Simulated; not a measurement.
All numbers below come from DFT PBE, scalar-relativistic, plane waves, PAW. Settings: cutoff 420 eV, Γ-centred meshes spaced at most about 0.3 Å⁻¹, and about 0.25 Å⁻¹ or finer for metals (2π included), Gaussian smearing. No spin polarisation.

These are static total energies at zero pressure.

Two forms of HfI were relaxed alike.

A.

```xyz
2
Lattice="3.4927 0.0000 0.0000 -1.7464 3.0248 0.0000 0.0000 0.0000 4.6587" Properties=species:S:1:pos:R:3 pbc="T T T"
Hf    0.0000    0.0000    0.0000
I     0.0000    2.0165    2.3293
```

B.

```xyz
4
Lattice="5.0346 0.0000 0.0000 0.0000 3.5273 0.0000 0.0000 0.0000 5.2228" Properties=species:S:1:pos:R:3 pbc="T T T"
Hf    3.7759    0.0000    3.7013
Hf    1.2586    0.0000    1.5215
I     3.7759    1.7636    1.2481
I     1.2586    1.7636    3.9748
```

Problem. Which is lower in energy, and by how much?

Solution. A is lower, by 100 meV/atom. A has space group P-6m2 (No. 187), 24.6 Å³/atom and no gap on its mesh; B has space group Pmma (No. 51), 23.2 Å³/atom and no gap. Counting I atoms around Hf (those within 1.25 times the shortest such distance or 1.15 times the sum of covalent radii), A has Hf 6 and B has Hf 8. The lower one is the more open, so pressure narrows the difference. Even the lower one lies +0.21 eV/atom against the reference forms of the elements (uncorrected), so neither is stable at this level. Both come from invented guesses.

These runs have no spin–orbit coupling, which can matter for Hf and I. In P-6m2 an odd number of electrons in the primitive cell allows no gap without spin; a larger cell or a magnetic state could open one. A magnetic state wasn't ruled out in cells without spin, among them P-6m2. Cells relaxed within their symmetry can be saddle points.
